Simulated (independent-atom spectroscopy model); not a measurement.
# X-ray reflectivity of Rh / GaP / W / Bi₂Se₃ / SrTiO₃

Model calculation of the specular X-ray reflectivity by Parratt recursion with Névot-Croce roughness and Henke factors; no beam divergence or background; θ is the grazing angle of incidence, not 2θ. Photon energy 17479.3 eV; layers from the top.

```
 layer  density (g/cm³)  thickness (nm)  roughness of its top (nm)
    Rh            12.31            13.5                       0.86
   GaP             3.79             8.5                       0.24
     W             16.8            53.7                       0.68
Bi₂Se₃             6.15              10                       0.37
SrTiO₃             5.12       substrate                       0.52
```

(θ (°), log₁₀ R): (0.060, -0.01), (0.070, -0.01), (0.080, -0.01), (0.090, -0.01), (0.100, -0.01), (0.110, -0.01), (0.120, -0.01), (0.130, -0.02), (0.140, -0.02), (0.150, -0.02), (0.160, -0.02), (0.170, -0.03), (0.180, -0.12), (0.190, -0.04), (0.200, -0.04), (0.210, -0.06), (0.220, -0.09), (0.230, -0.17), (0.240, -0.60), (0.250, -1.46), (0.260, -0.89), (0.270, -0.96), (0.280, -1.33), (0.290, -2.10), (0.300, -1.97), (0.310, -1.45), (0.320, -1.19), (0.330, -1.19), (0.340, -1.28), (0.350, -1.43), (0.360, -1.92), (0.370, -2.07), (0.380, -2.04), (0.390, -2.02), (0.400, -1.68), (0.410, -1.66), (0.420, -1.82), (0.430, -1.76), (0.440, -2.18), (0.450, -2.46), (0.460, -2.75), (0.470, -4.09), (0.480, -3.52), (0.490, -3.47), (0.500, -2.91), (0.510, -3.97), (0.520, -3.74), (0.530, -4.30), (0.540, -2.98), (0.550, -2.99), (0.560, -2.87), (0.570, -2.47), (0.580, -2.68), (0.590, -2.76), (0.600, -2.58), (0.610, -2.97), (0.620, -3.34), (0.630, -3.01), (0.640, -3.14), (0.650, -3.76)

The reflectivity stays below one half from 0.24° on. Away from its ends the grid shows 10 minima deeper than 0.02 in log₁₀ R, and log₁₀ R is -3.8 at 0.65°. Above the critical angle this step would barely resolve the fastest fringes.
